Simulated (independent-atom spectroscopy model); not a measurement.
X-ray reflectivity of TiO₂ / Ga₂O₃ / Co / SrTiO₃

Simulated: specular X-ray reflectivity by Parratt recursion with Névot-Croce roughness and Henke factors; no beam divergence or background; θ is the grazing angle of incidence, not 2θ. Photon energy 8047.8 eV; layers from the top.

```tsv
layer	density (g/cm³)	thickness (nm)	roughness of its top (nm)
TiO₂	4.22	17.5	0.94
Ga₂O₃	5.61	21.2	0.56
Co	8.07	22.7	0.39
SrTiO₃	5.12	substrate	0.79
```

(θ (°), log₁₀ R): (0.070, -0.01), (0.090, -0.01), (0.110, -0.02), (0.130, -0.02), (0.150, -0.03), (0.170, -0.03), (0.190, -0.04), (0.210, -0.05), (0.230, -0.06), (0.250, -0.07), (0.270, -0.10), (0.290, -0.15), (0.310, -0.37), (0.330, -0.97), (0.350, -0.52), (0.370, -1.44), (0.390, -0.70), (0.410, -1.16), (0.430, -2.40), (0.450, -1.90), (0.470, -1.50), (0.490, -2.11), (0.510, -2.83), (0.530, -2.08), (0.550, -1.96), (0.570, -1.86), (0.590, -2.19), (0.610, -4.12), (0.630, -2.45), (0.650, -2.34), (0.670, -2.81), (0.690, -3.45), (0.710, -4.20), (0.730, -3.12), (0.750, -2.55), (0.770, -2.57), (0.790, -3.20), (0.810, -3.95), (0.830, -3.13), (0.850, -3.15), (0.870, -3.30), (0.890, -3.33), (0.910, -3.79), (0.930, -3.93), (0.950, -3.29), (0.970, -3.26), (0.990, -3.77), (1.010, -4.75), (1.030, -4.11), (1.050, -4.01)

The reflectivity stays below one half from 0.31° on. Away from its ends the grid shows 9 minima deeper than 0.02 in log₁₀ R, and log₁₀ R is -4.0 at 1.05°. Above the critical angle this step would barely resolve the fastest fringes.
